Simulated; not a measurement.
A starting guess for SnMo2C:

```xyz
8
Lattice="3.0804 0.0000 0.0000 -1.5402 2.6677 0.0000 0.0000 0.0000 13.8079" Properties=species:S:1:pos:R:3 pbc="T T T"
Sn     0.0000     1.7785    10.3559
Sn     1.5402     0.8892     3.4520
Mo     0.0000     1.7785     1.1875
Mo     1.5402     0.8892     8.0914
Mo     1.5402     0.8892    12.6204
Mo     0.0000     1.7785     5.7164
C      0.0000     0.0000     0.0000
C      0.0000     0.0000     6.9039
```

Problem. What pressure and largest force component does DFT-PBE with PAW potentials find here?

Solution. 6.6 GPa and 1.22 eV/Å.

Problem. Cell and atoms are relaxed under the start's symmetry. What changes?

Solution. The volume grows by 5.0 % and the energy changes by -47 meV/atom; space group P6_3/mmc. Structure at the end of this first relaxation, on a coarse k-mesh:
```xyz
8
Lattice="3.1890 0.0000 0.0000 -1.5945 2.7617 0.0000 0.0000 0.0000 13.5229" Properties=species:S:1:pos:R:3 pbc="T T T"
Sn     0.0000     1.8412    10.1422
Sn     1.5945     0.9206     3.3807
Mo     0.0000     1.8412     1.0919
Mo     1.5945     0.9206     7.8533
Mo     1.5945     0.9206    12.4311
Mo     0.0000     1.8412     5.6696
C      0.0000     0.0000     0.0000
C      0.0000     0.0000     6.7615
```

The start of the workflow was typed in or built on a structure type; neither database checked (COD, Materials Project) lists it. Its standing as an ambient phase is unchecked. Symmetry was held in the PBE relaxation; whether a distortion lowers the energy is not shown. The run is not spin-polarised. Scalar-relativistic: spin–orbit coupling is off unless named, which matters more the heavier the elements.

Potentials: the later of the program's two PAW sets.
